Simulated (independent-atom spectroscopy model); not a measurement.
## Electron-excited X-ray lines of K₂LiPrI₆

Material: K₂LiPrI₆, density 3.658 g/cm³ (from a DFT-relaxed cell). Calculated thin-foil intensities (RBEB ionisation, xraylib yields and rates) for an ideal detector. Only a fixed set of main lines is modelled (Kα, Kβ; from Sc Lℓ, Lη, Lα, Lβ1-4,6,15, Lγ1-3; from Gd Mα and Mβ, which are rough), and Siegbahn partners within 80 eV are merged at their weighted mean. Lines under 0.5 % are left out.

Input settings:

```yaml
task: "edx"
elements: ["K", "Li", "Pr", "I"]
counts: [2, 1, 1, 6]
density: 3.658   # g/cm^3
beam_energy: 80.0   # keV
range_end: 20   # keV
```

Conditions: 80 keV beam, spectrum up to 20 keV.

Peaks as energy (keV) (assignment, relative intensity): 3.313 (K Kα1,2, 37.3), 3.485 (I Lℓ, 3.8), 3.590 (K Kβ1,3, 4.3), 3.780 (I Lη, 1.3), 3.936 (I Lα1,2, 100.0), 4.221 (I Lβ1, 44.7), 4.292 (I Lβ3,4, 18.3), 4.371 (I Lβ6, 0.81), 4.453 (Pr Lℓ, 0.66), 4.508 (I Lβ2,15, 14.0), 4.803 (I Lγ1, 6.4), 5.031 (Pr Lα1,2, 16.6), 5.065 (I Lγ2,3, 3.9), 5.489 (Pr Lβ1, 7.3), 5.497 (Pr Lβ4, 1.1), 5.593 (Pr Lβ3, 1.6), 5.851 (Pr Lβ2,15, 2.7), 6.327 (Pr Lγ1, 1.2), 6.610 (Pr Lγ2,3, 0.65).

No peak is listed for Li: its lines are not excited, lie outside the range or fall under the cut.
